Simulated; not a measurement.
Input:

YHSe:
```
CELL_PARAMETERS angstrom
      3.76374     0.00000     0.00000
     -1.88187     3.25949     0.00000
      0.00000     0.00000     3.81462
ATOMIC_POSITIONS crystal
  Y  0.00000 0.00000 0.00000
  H  0.33333 0.66667 0.00000
  Se 0.66667 0.33333 0.50000
```

This is the LDA-relaxed structure.

Q: All from LDA in a plane-wave PAW code, unless another level is named. Predict the largest static χ(2) component.

A: 28 pm/V.

Q: Give the electronic dielectric constant ε∞ (DFPT).

A: 9.36 (xx = yy), 9.17 (zz).

Q: Predict the Born charges (a third of the trace).

A: Y +3.05, H -1.09, Se -1.96 e.

Q: Predict the static dielectric constant ε0 (ions relaxed, cell fixed).

A: 13.3 (xx = yy), 14.3 (zz).

Space group P-6m2. The workflow started from a Materials Project entry (that database holds measured and hypothetical structures alike); the Crystallography Open Database copy checked does not list it. Whether it is the stable phase at ambient conditions was not checked. Symmetry was held in the LDA relaxation; phonons on a q-mesh show no instability. No spin polarisation was allowed. Spin–orbit coupling is left out wherever it is not named.

Potentials: the later of the program's two PAW sets.
